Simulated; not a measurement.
# Sensitivity of the gradients in GaSb with arsenic replacing Sb to the input

Cell: a supercell of GaSb (zinc blende type, F-43m) built from a structure deposited in the COD (the entry's cell lengths or inner coordinates differ somewhat from later room-temperature determinations), with all atoms left at the host's positions.

Space group F-43m (No. 216); a = 18.3540 Å.

```
site  Wyckoff  site symmetry       x       y       z
 Ga1      16e            .3m  0.4167  0.0833  0.4167
 Ga3      24g           2.mm  0.7500  0.0833  0.7500
 Ga5      48h            ..m  0.7500  0.9167  0.5833
Ga14       4d           -43m  0.7500  0.7500  0.7500
Ga18      16e            .3m  0.0833  0.5833  0.9167
  As       4a           -43m  0.5000  0.0000  0.5000
Sb29      48h            ..m  0.6667  0.0000  0.6667
Sb32      16e            .3m  0.8333  0.8333  0.6667
Sb36      16e            .3m  0.1667  0.6667  0.8333
Sb42      24f           2.mm  0.0000  0.6667  0.0000
```

One atom of each set is listed; the run and its k-mesh use a cell of 54 atoms with edges of 12.98, 12.98, 12.98 Å.

Reference run. Method: Kohn–Sham DFT, PBE, plane waves and PAW, scalar-relativistic, 420 eV cutoff, Γ-centred 2×2×2 k-points, Fermi–Dirac smearing 0.01 eV.

Task: The input is changed as follows: `total_charge`: not typed → -6; `scf.max_iter`: not typed → 100. What happens to V_zz (10²¹ V/m²) and η?

Result: 

```
site  V_zz reference  η reference  V_zz changed  η changed
 Ga1            2.29         0.00          1.86       0.00
 Ga3           0.059         0.00         0.087       0.94
 Ga5           0.034         0.79         0.028       0.84
Ga18          -0.004         0.00         0.049       0.00
  As            0.00            –          0.00          –
Sb29            0.50         0.66         -0.43       0.83
Sb32            0.11         0.00          0.21       0.00
Sb36           0.081         0.00        -0.006       0.00
Sb42          -0.081         0.67          0.15       0.37
```

The largest change of V_zz along a kept axis is on Ga1, from 2.29 to 1.86. In per cent, |V_zz| changes by -19 on Ga (all sites that start above 2). V_zz changes sign on Sb42 (same axis). On Sb29 the largest principal value lies along another axis in the second run, so the two V_zz can't be compared directly. Other sites without a gradient aren't listed. The changed cell holds a charge of -6 on a uniform background, so it isn't the same centre. SCF iterations: 7 and 13. The changed input holds a charge that the system can't hold, so its numbers aren't properties of the crystal.

On the reference run: The run isn't spin-polarised, and a state with spin may lie lower. The defect repeats with the cell of 54 atoms, so it feels its images: sites between two images don't show the values beside a lone defect, and zeros or small values of η there can come from the images' arrangement. The defect cell has no gap above 0.1 eV on its mesh, so the values can hang on the smearing and the k-mesh. Without spin–orbit coupling (the program notes it for Sb) the gradients can shift by some per cent, and by up to a factor of two as the program warns. The neighbours have not yet relaxed around the defect (largest force 0.86 eV/Å), and relaxing can change the values around it severalfold.

Cost: of two timed runs behind this (inputs of 54 atoms), the shorter took 94 s of wall time and the longer 2 min, on 4 threads of Arm Neoverse V2. Launch command: `dft run input.yaml --threads 4 --pin off --max-ram 10240MiB --backend cpu --events-out ev --progress --plain --runs-dir out`. The machines were shared, and the program was a development build.
